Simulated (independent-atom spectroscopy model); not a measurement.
## X-ray reflectivity of CeO₂ / Ir / GaP / Si₃N₄ / SiC

Simulated: specular X-ray reflectivity by Parratt recursion with Névot-Croce roughness and Henke factors; no beam divergence or background; θ is the grazing angle of incidence, not 2θ. Photon energy 10000 eV; layers from the top.

| layer | density (g/cm³) | thickness (nm) | roughness of its top (nm) |
| --- | --- | --- | --- |
| CeO₂ | 6.38 | 3.41 | 0.68 |
| Ir | 19.62 | 3.11 | 0.43 |
| GaP | 3.72 | 51.5 | 0.8 |
| Si₃N₄ | 2.92 | 47 | 0.65 |
| SiC | 3.21 | substrate | 0.22 |

(θ (°), log₁₀ R): (0.060, -0.01), (0.070, -0.02), (0.080, -0.02), (0.090, -0.02), (0.100, -0.03), (0.110, -0.03), (0.120, -0.03), (0.130, -0.03), (0.140, -0.04), (0.150, -0.04), (0.160, -0.04), (0.170, -0.05), (0.180, -0.05), (0.190, -0.06), (0.200, -0.06), (0.210, -0.07), (0.220, -0.10), (0.230, -0.10), (0.240, -0.13), (0.250, -0.14), (0.260, -0.16), (0.270, -0.17), (0.280, -0.20), (0.290, -0.21), (0.300, -0.23), (0.310, -0.25), (0.320, -0.27), (0.330, -0.31), (0.340, -0.33), (0.350, -0.35), (0.360, -0.39), (0.370, -0.42), (0.380, -0.46), (0.390, -0.50), (0.400, -0.53), (0.410, -0.57), (0.420, -0.62), (0.430, -0.66), (0.440, -0.71), (0.450, -0.77), (0.460, -0.80), (0.470, -0.85), (0.480, -0.91), (0.490, -0.97), (0.500, -1.02), (0.510, -1.08), (0.520, -1.13), (0.530, -1.17), (0.540, -1.24), (0.550, -1.30)

The reflectivity stays below one half from 0.33° on. Away from its ends the grid shows no minima deeper than 0.02 in log₁₀ R, and log₁₀ R is -1.3 at 0.55°. Above the critical angle this step would barely resolve the fastest fringes.
